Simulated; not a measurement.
**AcIr₂ (AlB2-type structure)**

Level of theory: DFT, PBEsol, scalar-relativistic, no spin polarisation; plane waves to 600 eV with PAW datasets, 8×8×8 k-mesh, Gaussian smearing of 0.05 eV. The datasets are the program's generated set soft_2.

```
Ac Ir
1.0
     4.30445    0.00000    0.00000
    -2.15223    3.72777    0.00000
     0.00000    0.00000    4.36511
Ac Ir
1 2
Direct
  0.00000 0.00000 0.00000
  0.33333 0.66667 0.50000
  0.66667 0.33333 0.50000
```

The cell came from substitution into a structure type; no database entry of this phase was matched, which doesn't show that none exists.

Cell and atoms are those of this level's equilibrium.

The cell has space group P6/mmm (read at 0.01 Å). In it the stress is 0.01, 0.01, 0.01, 0.00, 0.00, 0.00 GPa and the largest force component 0.000 eV/Å. Each change below starts from this cell, without further relaxation. Stress is in GPa, positive in compression, in the order xx, yy, zz, yz, xz, xy; energies are counted from the cell above and are free energies with the smearing's entropy, which match forces and stress in a metal.

Question: What happens when atom 1 (Ac) is moved by 0.02 Å along x?

Answer: The energy changes by 0.6 meV per cell, and the force on it along the shift is -0.060 eV/Å (−F/u = 3.00 eV/Å²). Stress: 0.01, 0.01, 0.02, 0.00, 0.00, 0.00.
| atom | Fx (eV/Å) | Fy | Fz |
| --- | --- | --- | --- |
| Ac1 | -0.060 | 0.000 | 0.000 |
| Ir2 | 0.030 | 0.000 | 0.000 |
| Ir3 | 0.030 | 0.000 | 0.000 |

Question: What stress follows from an engineering strain of -2 % in xz, atoms carried along?

Answer: 0.03, 0.04, 0.05, 0.00, 0.71, 0.00 GPa; the energy changes by 3.1 meV per cell.
The change of the stress over the strain gives a clamped-atom stiffness of about 35 GPa for this component.
In a harmonic crystal the energy would rise by V(½Cε² − σ₀ε), with σ₀ the stress of the unstrained cell, = 3.1 meV, which matches.

No spin–orbit coupling, a notable omission for heavy elements.

Run times: 3 timed runs behind this (PBEsol single point; inputs of 3 atoms) took 19 to 29 s of wall time each, on 4 threads (processor not recorded). The program was a development build.
